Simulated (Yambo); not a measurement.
```xyz
12
Lattice="3.5273 -3.5396 0.0000 3.5273 3.5396 0.0000 0.0000 0.0000 6.9466" Properties=species:S:1:pos:R:3 pbc="T T T"
O      2.3455     0.4841     2.1178
O      4.7090    -0.4841     5.5912
O      2.3455    -0.4841     4.8288
O      4.7090     0.4841     1.3555
O      3.8927     2.2302     2.9378
O      3.1618    -2.2302     6.4111
O      3.8927    -2.2302     4.0088
O      3.1618     2.2302     0.5355
Al     1.3720     0.0000     3.4733
Al     5.6825     0.0000     0.0000
P      3.5273     1.3650     1.7367
P      3.5273    -1.3650     5.2100
```

The geometry is that of Materials Project entry mp-4051, symmetrised and not relaxed again.

**Question.** Where are the main features of Im ε from RPA with local fields on LDA bands shifted by a G0W0 scissor of 3.18 eV (Yambo; 4×4×2 mesh, 133 bands, 3 Ry local-field block, 0.2 eV broadening; field along x)?

**Answer.** Peaks at 13.4 eV (2.2), 17.2 eV (1.6), 18.5 eV (1.8), heights in brackets. Structure narrower than a few tenths of an eV can come from the finite k mesh. Convergence of the RPA response with its 4×4×2 mesh was not tested. The scissor comes from a G0W0 run whose convergence isn't established. No excitonic effects at this level.
